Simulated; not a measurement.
Given:

GePd:
```cif
data_GePd
_chemical_formula_sum 'Pd1 Ge1'
_space_group_name_H-M_alt 'Pm-3m'
_space_group_IT_number 221
_space_group_name_Hall '-P 4 2 3'
_cell_length_a 3.11819
_cell_length_b 3.11819
_cell_length_c 3.11819
_cell_angle_alpha 90.000
_cell_angle_beta 90.000
_cell_angle_gamma 90.000
loop_
_atom_site_label
_atom_site_type_symbol
_atom_site_symmetry_multiplicity
_atom_site_Wyckoff_symbol
_atom_site_fract_x
_atom_site_fract_y
_atom_site_fract_z
_atom_site_occupancy
Pd1 Pd 1 a 0.00000 0.00000 0.00000 1
Ge1 Ge 1 b 0.50000 0.50000 0.50000 1
```

This is the PBEsol-relaxed structure.

All from plane-wave PAW PBEsol, unless another level is named. Predict the electronic character.

metallic (no gap).

And the formation energy from the elements (no fitted shifts)?

-0.30 eV/atom.

Give the density of states at the Fermi level.

0.45 states/eV per atom (mean over ±0.08 eV).

Next, the gap with spin–orbit coupling?

none (metallic).

The cell is a constructed one: a structure type filled with these elements; neither database checked (COD, Materials Project) lists it. COD files the formula under space group No. 62. Whether it is the stable phase at ambient conditions was not checked. Symmetry was held in the PBEsol relaxation; its stability against distortions is not shown here. The run is not spin-polarised. The references are the lowest solids computed at this level, not always the standard phases. Scalar-relativistic: spin–orbit coupling is off unless named, which matters more the heavier the elements.

Potentials: the earlier of the program's two PAW sets. The files were generated under PBE; for other functionals the program regenerates the frozen cores, and for LDA and PBEsol the local potential too.
